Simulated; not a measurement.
A distorted cell of ScAg (CsCl type):

```
ScAg
1.0
    6.67812     0.00000     0.00000
    0.00000     3.33906     0.00000
    0.00000     0.00000     3.33906
Sc Ag
2 2
Cartesian
  1.66953   1.66953   1.70286
  5.00859   1.66953   1.63620
  0.00000   0.00000   0.00000
  3.33906   0.00000   0.00000
```

Computed with LDA (plane waves to 420 eV, PAW, scalar-relativistic). k mesh 7×14×14 (Γ-centred), Fermi-Dirac smearing 0.05 eV. Compression counts positive. With partly filled bands, energies and forces of such displacements shift with the k mesh and the smearing. ScAg is run without spin polarisation. ScAg was relaxed with its symmetry unable to fall.

Task: What forces act on the atoms (eV/Å, Cartesian)?

Result: 
```
atom     Fx     Fy      Fz
----  -----  -----  ------
Sc1   0.000  0.000  -0.126
Sc2   0.000  0.000   0.126
Ag3   0.000  0.000   0.000
Ag4   0.000  0.000   0.000
```

(A displaced cell: forces are minus the slopes of the energy, force constants its curvatures, and phonons follow from these.)
